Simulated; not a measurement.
LaTiO$_{3}$:
```
LaTiO3
1.0
    3.93301     0.00000     0.00000
    0.00000     3.93301     0.00000
    0.00000     0.00000     3.93301
O Ti La
3 1 1
Cartesian
  1.96651   1.96651   0.00000
  0.00000   1.96651   1.96651
  1.96651   0.00000   1.96651
  1.96651   1.96651   1.96651
  0.00000   0.00000   0.00000
```

Relaxed with r²SCAN. Special points in fractions of this cell's reciprocal vectors: Γ (0.000, 0.000, 0.000); X (0.000, 0.500, 0.000); M (0.500, 0.500, 0.000); R (0.500, 0.500, 0.500).

Q: List the band energies nearest the Fermi level at these points for DFT-r²SCAN with spin–orbit coupling with PAW potentials.

A: In eV from the Fermi level; about four levels below and three above (degenerate sets whole), none deeper than 8.9 eV; … stands for higher levels left out; points with the same levels are listed once.

```json
[
 {"k": "Γ", "below": "-0.27 -0.27 -0.27 -0.27", "above": "1.01 1.01 …"},
 {"k": "X", "below": "-4.78 -4.78 -0.68 -0.68", "above": "0.69 0.69 0.87 0.87"},
 {"k": "M", "below": "-5.50 -5.50 -4.39 -4.39", "above": "0.74 0.74 0.82 0.82"},
 {"k": "R", "below": "-4.33 -4.33 -4.33 -4.33", "above": "0.79 0.79 0.79 0.79"}
]
```

Space group Pm-3m (cubic perovskite). The workflow started from an entry of the Crystallography Open Database (COD), which files this formula under 2 space groups. Its standing as an ambient phase is unchecked. The cell was relaxed with r²SCAN under the symmetry of its start; its stability against distortions is not shown here. The run is not spin-polarised. Without spin polarisation and U, an open-shell compound can come out a false metal.

Potentials: the later of the program's two PAW sets.
